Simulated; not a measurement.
One stationary structure of Zn. All values below come from r2SCAN (plane waves to 500 eV, PAW, scalar-relativistic).

```cif
data_Zn2
_chemical_formula_sum 'Zn2'
_space_group_name_H-M_alt 'P 1'
_space_group_IT_number 1
_cell_length_a 2.64671
_cell_length_b 2.64671
_cell_length_c 4.67807
_cell_angle_alpha 90.000
_cell_angle_beta 90.000
_cell_angle_gamma 120.000
loop_
_space_group_symop_operation_xyz
  'x, y, z'
loop_
_atom_site_label
_atom_site_type_symbol
_atom_site_fract_x
_atom_site_fract_y
_atom_site_fract_z
_atom_site_occupancy
Zn1 Zn 0.33333 0.66667 0.75000 1
Zn2 Zn 0.66667 0.33333 0.25000 1
```

Find the space group and the Wyckoff positions (tolerance 0.01 Å).

Space group P6₃/mmc (No. 194); a = 2.6467 Å, b = 2.6467 Å, c = 4.6781 Å, α = 90.00°, β = 90.00°, γ = 120.00°

```csv
atom,site,symmetry,x,y,z
Zn,2d,-6m2,0.6667,0.3333,0.2500
```

This is the hcp (Mg type).

Give the shortest distances between elements (the closest pairs, up to four, under 3.6 Å).

Zn–Zn 2.65 Å.

```json
{
  "volume_per_atom": "14.19 Å³",
  "density": "7.65 g/cm³",
  "band_gap": "zero (metallic)",
  "Density of states at the Fermi level": "about 0.17 states/eV/atom (0.05 eV Fermi–Dirac broadening, 20×20×10 k-mesh)"
}
```

No spin polarisation in the result.

The run could not lose the symmetry of its start.

All atoms sit on sites fixed by symmetry, so only the cell could relax.
